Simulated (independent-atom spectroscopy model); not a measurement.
## X-ray reflectivity of InSb / MgO

Model calculation of the specular X-ray reflectivity by Parratt recursion with Névot-Croce roughness and Henke factors; no beam divergence or background; θ is the grazing angle of incidence, not 2θ. Photon energy 8047.8 eV; layers from the top.

| layer | density (g/cm³) | thickness (nm) | roughness of its top (nm) |
| --- | --- | --- | --- |
| InSb | 4.99 | 16.4 | 0.25 |
| MgO | 3.58 | substrate | 0.75 |

```csv
θ (°),log₁₀ R
0.1,-0.03
0.15,-0.05
0.2,-0.08
0.25,-0.14
0.3,-0.43
0.35,-0.92
0.4,-1.52
0.45,-1.74
0.5,-1.82
0.55,-2.05
0.6,-2.39
0.65,-2.59
0.7,-2.59
0.75,-2.65
0.8,-2.84
0.85,-3.08
0.9,-3.20
0.95,-3.20
1,-3.23
1.05,-3.36
1.1,-3.55
1.15,-3.66
1.2,-3.67
1.25,-3.69
1.3,-3.78
1.35,-3.92
1.4,-4.03
1.45,-4.06
1.5,-4.07
1.55,-4.14
1.6,-4.24
1.65,-4.34
1.7,-4.39
1.75,-4.41
1.8,-4.46
1.85,-4.54
1.9,-4.62
1.95,-4.68
2,-4.71
2.05,-4.75
2.1,-4.81
2.15,-4.88
2.2,-4.94
2.25,-4.98
2.3,-5.02
2.35,-5.07
2.4,-5.13
2.45,-5.19
2.5,-5.23
2.55,-5.27
2.6,-5.32
2.65,-5.37
2.7,-5.42
2.75,-5.47
2.8,-5.51
2.85,-5.56
2.9,-5.60
2.95,-5.65
3,-5.70
3.05,-5.74
```

The reflectivity stays below one half from 0.3° on. Away from its ends the grid shows no minima deeper than 0.02 in log₁₀ R, and log₁₀ R is -5.7 at 3.05°.
